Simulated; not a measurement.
A generated cell, not matched to a known phase here, of ZrCl2: Pbcn (No. 60), oP12; a = 6.277 Å, b = 7.295 Å, c = 5.679 Å, α = 90.00°, β = 90.00°, γ = 90.00°; Zr 4c (0.000, 0.088, 0.250); Cl 8d (0.234, 0.359, 0.087). Method: PBEsol (plane waves to 420 eV, PAW, scalar-relativistic). Element references, the lowest calculated here: Zr (P6/mmm, not the ambient form), Cl (Cmce); gases are represented by their molecular solids.

Total energies (eV/atom, σ → 0; comparable only within this code, potentials and settings):

```json
[
 {"phase": "ZrCl2 (Pbcn)", "E (eV/atom)": "-2084.896"},
 {"phase": "Zr (P6/mmm)", "E (eV/atom)": "-4128.645"},
 {"phase": "Cl (Cmce)", "E (eV/atom)": "-1060.812"},
 {"phase": "ZrCl (R-3m)", "E (eV/atom)": "-2596.058"},
 {"phase": "ZrCl4 (P2/c)", "E (eV/atom)": "-1676.168"}
]
```

### Question
What is the formation energy of this Pbcn form of ZrCl2 from the elements?

### Answer
E_f = -2084.896 − [1 × (-4128.645) + 2 × (-1060.812)] / 3 = -1.47 eV/atom (-4.4 eV per formula unit).

### Question
How does this cell stand against the other phases calculated?

### Answer
It lies 0.11 eV/atom above their hull: ZrCl2 → 0.67 ZrCl + 0.33 ZrCl4 (ZrCl R-3m, ZrCl4 P2/c) releases that much. A lower structure of this composition may exist.

Hull of the energies calculated here, no anion corrections, zero temperature, no zero-point energy; an uncalculated phase could lie lower. Values are rounded to 0.01 eV/atom. Not shown to be the ambient phase of their composition (a lower form may be missing, and a cell relaxed within its start's symmetry can be a saddle point): ZrCl2 (Pbcn). The compounds carry no spin polarisation. No Hubbard U is applied.
